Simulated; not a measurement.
CoBr₂ (CdI2 type, P-3m1) under volume change, r²SCAN+D4 in a plane-wave PAW code, shape and atoms relaxed at each volume.

```tsv
V (Å³/atom)	E − E(relaxed) (meV/atom)	P (GPa)	gap on the k-mesh (eV)
22.526	16.7	2.83	1.35
23.268	6.6	1.60	1.41
24.011	1.4	0.66	1.46
24.754	0.0	0.00	1.50
25.496	1.1	-0.49	1.52
26.239	3.9	-0.72	1.53
26.981	7.5	-0.85	1.54
```

What does a third-order Birch–Murnaghan fit give for V₀, B₀ and B′?

V₀ = 24.74 Å³/atom, B₀ = 18.0 GPa, B′ = 12.1.

How does the gap respond to pressure near equilibrium?

dE_g/d ln V ≈ 1.0 eV, so dE_g/dP = −(dE_g/d ln V)/B₀ ≈ -56 meV/GPa (for the gap sampled on this mesh).

The first step of the workflow began from a Materials Project structure, measured or hypothetical; the Crystallography Open Database files this formula in space group No. 164, but the cells were not matched. Whether it is the stable phase at ambient conditions was not checked. The r²SCAN+D4 relaxation kept the symmetry of its start; its stability against distortions is not shown here. Spin order of the final state: ferromagnetic, chosen from 3 collinear starts compared on coarse meshes (ties went to the first, and starts can fall back to one state), not a proven ground state. Other orbital occupations within this spin state were not tried. No Hubbard U is applied. Scalar-relativistic: spin–orbit coupling is off unless named, which matters more the heavier the elements.

Potentials: the later of the program's two PAW sets.
